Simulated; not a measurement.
CaTiO$_{3}$ in space group R3c (No. 161; Ca on 6a, Ti on 6a, O on 18b) at seven volumes, PBEsol (plane waves, PAW), shape and atoms relaxed at each. One row is withheld.

| V (Å³/atom) | P (GPa) | gap on the k-mesh (eV) |
|---|---|---|
| 10.208 | 18.39 | 2.49 |
| 10.544 | 10.92 | 2.68 |
| 10.881 | 4.86 | 2.77 |
| 11.217 | 0.00 | 2.85 |
| 11.554 | ? | ? |
| 11.890 | -6.75 | 3.09 |
| 12.227 | -8.96 | 3.20 |

Task: Fit the shown pressures and predict the withheld one.

Result: Third-order Birch–Murnaghan: P = (3/2)B₀(x^(7/2) − x^(5/2))[1 + (3/4)(B′ − 4)(x − 1)] with x = (V₀/V)^(2/3). Least squares on the six rows gives V₀ = 11.221 Å³/atom, B₀ = 141.4 GPa, B′ = 6.87. At V = 11.554, x = 0.9807 and P = -3.74 GPa. The run itself gave -3.82 GPa.

Task: Do the same for the gap.

Result: A parabola in y = ln(V/V₀) gives E_g = 2.88 + (3.8)y + (-1)y² eV; at y = 0.0292 that is 2.99 eV. The run gave 2.96 eV.

The start of the workflow was typed in or built on a structure type; neither database checked (COD, Materials Project) lists it. COD files the formula under space group No. 11, 62, 65, 140, 221. Whether it is the stable phase at ambient conditions was not checked. Symmetry was held in the PBEsol relaxation; whether a distortion lowers the energy is not shown. The workflow began spin-polarised and lost its moments.

Potentials: the earlier of the program's two PAW sets. The files were generated under PBE; for other functionals the program regenerates the frozen cores, and for LDA and PBEsol the local potential too.
